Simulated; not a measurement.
BaF2 in space group P6_3/mmc (No. 194; Ba on 2c, F on 2a, F on 2d) at seven volumes, DFT-PBEsol with PAW potentials, shape and atoms relaxed at each. One row is withheld.

```
V (Å³/atom)  P (GPa)
-----------  -------
14.955             ?
15.448          4.19
15.941          1.85
16.434          0.00
16.927         -1.47
17.420         -2.60
17.913         -3.44
```

Q: Fit the shown pressures and predict the withheld one.

A: P = (3/2)B₀(x^(7/2) − x^(5/2))[1 + (3/4)(B′ − 4)(x − 1)] with x = (V₀/V)^(2/3). Least squares on the six rows gives V₀ = 16.431 Å³/atom, B₀ = 54.7 GPa, B′ = 7.14. At V = 14.955, x = 1.0648 and P = 7.16 GPa. The run itself gave 7.07 GPa.

The first step of the workflow began from a Materials Project structure, measured or hypothetical; the Crystallography Open Database copy checked does not list it. It is not the phase usual at ambient conditions (space group No. 225). Symmetry was held in the PBEsol relaxation; whether a distortion lowers the energy is not shown. Scalar-relativistic: spin–orbit coupling is off unless named, which matters more the heavier the elements.

Potentials: the later of the program's two PAW sets.
